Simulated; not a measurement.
# How far is this B3P from the hull?

These are results of DFT PBE, scalar-relativistic, plane waves, PAW, not measurements. All cells share a 420 eV cutoff and Γ-centred k meshes spaced at most about 0.3 Å⁻¹ (about 0.25 or finer for metals, 2π included). No spin polarisation.

The zero of energy is the elements' standard structures at the same level; no fitted shifts are applied. The references include black phosphorus.

All energies are static (0 K, no zero-point motion). The reference form of P is held partly by dispersion forces, which this level lacks.

The competitors are the elements and 2 reference phases of this chemical system (from databases or known types: B6P, BP), relaxed at the same level; other known phases may be missing.

The candidate was reached from: a relaxed cell, shaken at random and relaxed again.

```xyz
8
Lattice="4.2563 -1.6813 0.0000 4.2563 1.6813 0.0000 -2.0776 0.0000 5.5055" Properties=species:S:1:pos:R:3 pbc="T T T"
B     5.0217   -0.1151    4.5492
B     6.0604    0.1151    1.7964
B     5.7607    0.2385    0.2065
B     4.7220   -0.2385    2.9593
B     3.4356    0.4175    3.9982
B     4.4744   -0.4175    1.2454
P     2.3877   -1.2673    3.6345
P     3.4265    1.2673    0.8817
```

The lowest competing mixture at this composition:

```csv
phase,space group,source,share of atoms,ΔE_f (eV/atom)
BP,F-43m (No. 216),Materials Project,0.3000,-0.429
B6P,R-3m (No. 166),Materials Project,0.7000,-0.297
```

**Question.** What are the hull's energy here, the candidate's formation energy and its margin?

**Answer.** The hull lies at -0.337 eV/atom, the weighted sum of the last column. The candidate has 0.358 eV/atom, which is 0.70 eV/atom above it (0.69 eV/atom from unrounded values). The candidate matches no cell in the subsets of the Crystallography Open Database and the Materials Project at hand. A phase this far over the hull is unlikely to be made. It holds B–B chains (shortest 1.62 Å).
